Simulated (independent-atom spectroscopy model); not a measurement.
**X-ray reflectivity of PbS / CuO / MoSe₂ / SiO₂**

Simulated: specular X-ray reflectivity by Parratt recursion with Névot-Croce roughness and Henke factors; no beam divergence or background; θ is the grazing angle of incidence, not 2θ. Photon energy 6930.3 eV; layers from the top.

```
layer  density (g/cm³)  thickness (nm)  roughness of its top (nm)
  PbS             7.26            3.71                       0.15
  CuO             5.64            13.6                        0.9
MoSe₂             6.45            9.24                        0.9
 SiO₂              2.2       substrate                       0.46
```

(θ (°), log₁₀ R): (0.090, -0.02), (0.130, -0.03), (0.170, -0.04), (0.210, -0.06), (0.250, -0.07), (0.290, -0.09), (0.330, -0.12), (0.370, -0.20), (0.410, -0.73), (0.450, -0.91), (0.490, -0.89), (0.530, -1.69), (0.570, -1.68), (0.610, -1.41), (0.650, -1.71), (0.690, -2.31), (0.730, -1.95), (0.770, -1.80), (0.810, -2.06), (0.850, -2.75), (0.890, -2.54), (0.930, -2.21), (0.970, -2.28), (1.010, -2.72), (1.050, -3.17), (1.090, -2.75), (1.130, -2.63), (1.170, -2.86), (1.210, -3.44), (1.250, -3.27), (1.290, -2.94), (1.330, -2.98), (1.370, -3.39), (1.410, -3.90), (1.450, -3.41), (1.490, -3.20), (1.530, -3.34), (1.570, -3.82), (1.610, -3.93), (1.650, -3.53), (1.690, -3.46), (1.730, -3.70), (1.770, -4.15), (1.810, -3.94), (1.850, -3.66), (1.890, -3.68), (1.930, -3.99), (1.970, -4.32), (2.010, -4.03), (2.050, -3.84), (2.090, -3.92), (2.130, -4.25), (2.170, -4.41), (2.210, -4.14), (2.250, -4.03), (2.290, -4.17), (2.330, -4.49), (2.370, -4.50), (2.410, -4.26), (2.450, -4.22)

The reflectivity stays below one half from 0.41° on. Away from its ends the grid shows 12 minima deeper than 0.02 in log₁₀ R, and log₁₀ R is -4.2 at 2.45°.
